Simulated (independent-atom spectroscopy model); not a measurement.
## X-ray reflectivity of InP / Zr / HfN / TaN / Al₂O₃

Model calculation of the specular X-ray reflectivity by Parratt recursion with Névot-Croce roughness and Henke factors; no beam divergence or background; θ is the grazing angle of incidence, not 2θ. Photon energy 6930.3 eV; layers from the top.

| layer | density (g/cm³) | thickness (nm) | roughness of its top (nm) |
| --- | --- | --- | --- |
| InP | 4.45 | 1.85 | 0.27 |
| Zr | 6.43 | 7.51 | 0.22 |
| HfN | 12.72 | 30 | 0.4 |
| TaN | 13.99 | 32.4 | 0.32 |
| Al₂O₃ | 3.95 | substrate | 0.45 |

(θ (°), log₁₀ R): (0.070, -0.01), (0.090, -0.02), (0.110, -0.02), (0.130, -0.03), (0.150, -0.03), (0.170, -0.04), (0.190, -0.04), (0.210, -0.05), (0.230, -0.05), (0.250, -0.06), (0.270, -0.07), (0.290, -0.08), (0.310, -0.09), (0.330, -0.10), (0.350, -0.11), (0.370, -0.13), (0.390, -0.15), (0.410, -0.18), (0.430, -0.22), (0.450, -0.29), (0.470, -0.39), (0.490, -0.57), (0.510, -0.85), (0.530, -1.18), (0.550, -1.29), (0.570, -1.28), (0.590, -1.39), (0.610, -1.33), (0.630, -1.32), (0.650, -1.34), (0.670, -1.50), (0.690, -1.59), (0.710, -1.51), (0.730, -1.71), (0.750, -1.68), (0.770, -1.89), (0.790, -2.26), (0.810, -2.03), (0.830, -2.27), (0.850, -2.62), (0.870, -2.44), (0.890, -2.86), (0.910, -5.20), (0.930, -3.30), (0.950, -3.30), (0.970, -3.53), (0.990, -4.78), (1.010, -2.99), (1.030, -2.69), (1.050, -3.10), (1.070, -3.37), (1.090, -2.76), (1.110, -2.91), (1.130, -3.26), (1.150, -2.69), (1.170, -2.65), (1.190, -3.20), (1.210, -3.24), (1.230, -2.89), (1.250, -3.20)

The reflectivity stays below one half from 0.47° on. Away from its ends the grid shows 10 minima deeper than 0.02 in log₁₀ R, and log₁₀ R is -3.2 at 1.25°. Above the critical angle this step would barely resolve the fastest fringes.
